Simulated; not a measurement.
F in space group P6/mmm (No. 191; F on 1a, F on 2d) at seven volumes, DFT-r²SCAN+D4 with PAW potentials, shape and atoms relaxed at each. One row is withheld.

```json
[
 {"V (Å³/atom)": "11.266", "P (GPa)": "1.62"},
 {"V (Å³/atom)": "11.637", "P (GPa)": "0.93"},
 {"V (Å³/atom)": "12.009", "P (GPa)": "0.38"},
 {"V (Å³/atom)": "12.380", "P (GPa)": "0.00"},
 {"V (Å³/atom)": "12.751", "P (GPa)": "-0.29"},
 {"V (Å³/atom)": "13.123", "P (GPa)": "-0.50"},
 {"V (Å³/atom)": "13.494", "P (GPa)": "?"}
]
```

### Question
Fit the shown pressures and predict the withheld one.

### Answer
P = (3/2)B₀(x^(7/2) − x^(5/2))[1 + (3/4)(B′ − 4)(x − 1)] with x = (V₀/V)^(2/3). Least squares on the six rows gives V₀ = 12.375 Å³/atom, B₀ = 11.3 GPa, B′ = 9.45. At V = 13.494, x = 0.9439 and P = -0.63 GPa. The run itself gave -0.68 GPa.

The cell is a constructed one: a structure type filled with these elements; neither database checked (COD, Materials Project) lists it. It is not the usual solid phase (space group No. 15). The cell was relaxed with r²SCAN+D4 under the symmetry of its start. At this level the phase is mechanically unstable. The substance is a gas or liquid at ambient conditions.

Potentials: the later of the program's two PAW sets.
